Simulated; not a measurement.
**PaH (rocksalt structure)**

Level of theory: DFT, PBE, scalar-relativistic, collinear spin; plane waves to 420 eV with PAW datasets, 12×12×12 k-mesh, Gaussian smearing of 0.05 eV. The datasets are the program's generated set soft_2.

```
Pa H
1.0
     0.00000    2.45654    2.45654
     2.45654    0.00000    2.45654
     2.45654    2.45654    0.00000
Pa H
1 1
Direct
  0.50000 0.50000 0.50000
  0.00000 0.00000 0.00000
```

The cell came from substitution into a structure type; whether the compound takes it is for experiment to say.

Magnetic state: non-magnetic, site spin moments none.

The cell above was scaled in volume, its shape and atoms being fixed by the lattice's symmetry. Energies are counted from the cell above.

The cell is relaxed to zero pressure at this level.

```json
{"V (Å³/atom)": "14.009", "ΔE (meV/atom)": "15.93", "P from the stress (GPa)": "6.31"}
{"V (Å³/atom)": "14.231", "ΔE (meV/atom)": "8.43", "P from the stress (GPa)": "4.48"}
{"V (Å³/atom)": "14.528", "ΔE (meV/atom)": "2.20", "P from the stress (GPa)": "2.21"}
{"V (Å³/atom)": "14.824", "ΔE (meV/atom)": "0.00", "P from the stress (GPa)": "0.13"}
{"V (Å³/atom)": "15.121", "ΔE (meV/atom)": "1.52", "P from the stress (GPa)": "-1.77"}
{"V (Å³/atom)": "15.417", "ΔE (meV/atom)": "6.44", "P from the stress (GPa)": "-3.48"}
{"V (Å³/atom)": "15.862", "ΔE (meV/atom)": "19.31", "P from the stress (GPa)": "-5.75"}
{"V (Å³/atom)": "16.307", "ΔE (meV/atom)": "38.00", "P from the stress (GPa)": "-7.78"}
```

Task: Do the energies and the pressures agree? Compare −ΔE/ΔV between neighbouring points (1 meV/Å³ = 0.1602 GPa) with the mean of their pressures.

Result: 
| interval (Å³/atom) | −ΔE/ΔV (GPa) | mean P (GPa) |
| --- | --- | --- |
| 14.01 to 14.23 | 5.4 | 5.4 |
| 14.23 to 14.53 | 3.4 | 3.3 |
| 14.53 to 14.82 | 1.2 | 1.2 |
| 14.82 to 15.12 | -0.8 | -0.8 |
| 15.12 to 15.42 | -2.7 | -2.6 |
| 15.42 to 15.86 | -4.6 | -4.6 |
| 15.86 to 16.31 | -6.7 | -6.8 |
They differ by 0.03 GPa at most.

Task: What do the two routes give for V0, B0 and B0′?

Result: A third-order Birch–Murnaghan fit of the energies: V0 = 14.84 Å³/atom, B0 = 99 GPa, B0′ = 3.9. A polynomial of P in ln V, with B = −dP/d ln V at P = 0: V0 = 14.84 Å³/atom, B0 = 98 GPa, B0′ = 3.7.

B0·V0 = 98.7 GPa × 14.84 Å³ = 9.15 eV/atom sets the scale: near the minimum ΔE ≈ ½ B0 V0 x², with x = V/V0 − 1, and a pressure of 1.0 GPa squeezes the volume by about 1 %. At the ends of the curve: x = −5.6 % predicts 14.5 meV/atom and the run gives 15.9; x = +9.9 % predicts 44.4 meV/atom and the run gives 38.0. The lopsidedness is anharmonic: atoms resist being pushed together more than being pulled apart.

Scalar-relativistic only: spin–orbit splittings of the heavy atoms' levels are missing. The run is a metal.

Cost: 8 of the runs behind this (inputs of 2 atoms) needed 4 to 10 s of wall time each (median 4.1 s), on 2 threads of Arm Neoverse V2. Launch command: `dft run input.yaml --threads 2 --pin off --max-ram 3072MiB --backend cpu --events-out ev --progress --plain --runs-dir out`. The hosts were shared, and the program was a development build.
